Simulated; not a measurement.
The relaxed structure here is a generated cell of ZnCu2SnSe4: the first start was made by a random draw of sites in a space group, and the end was not matched to a known phase here, so it may be hypothetical. Known forms of ZnCu2SnSe4 include space group No. 82.

The end point of a relaxation of ZnCu2SnSe4. These are PBEsol (plane waves to 420 eV, PAW, scalar-relativistic) values and carry that method's errors.

```
CELL_PARAMETERS angstrom
     -3.33144     3.33144     4.93171
      3.33144    -3.33144     4.93171
      3.33144     3.33144    -4.93171
ATOMIC_POSITIONS crystal
  Cu 0.73032 0.73032 0.00000
  Cu 0.26968 0.26968 0.00000
  Se 0.50000 0.50000 0.50000
  Se 0.00000 0.00000 0.50000
  Se 0.50000 0.00000 0.00000
  Se 0.00000 0.50000 0.00000
  Sn 0.00000 0.00000 0.00000
  Zn 0.50000 0.50000 0.00000
```

**Question.** Find the space group and the Wyckoff positions (tolerance 0.01 Å).

**Answer.** Space group I4/mmm (No. 139); a = b = 6.663 Å, c = 9.863 Å, α = β = γ = 90.00°

```
atom  site  symmetry       x       y       z
----  ----  --------  ------  ------  ------
Cu      4e       4mm  0.0000  0.0000  0.2697
Se      8f     ..2/m  0.2500  0.2500  0.2500
Sn      2a     4/mmm  0.0000  0.0000  0.0000
Zn      2b     4/mmm  0.0000  0.0000  0.5000
```

**Question.** Give the shortest distances between elements (the closest pairs, up to four, under 3.6 Å).

**Answer.** Cu–Zn 2.27 Å; Cu–Se 2.36 Å; Cu–Sn 2.66 Å; Se–Se 3.33 Å.

```yaml
volume_per_atom: 27.37 Å³
band_gap: no gap (metallic)
Density of states at the Fermi level: about 0.74 states/eV/atom (0.05 eV Fermi–Dirac broadening, 10×10×10 k-mesh)
```

No spin polarisation in the result.

The run could not lose the symmetry of its start, so the end can be a saddle point.
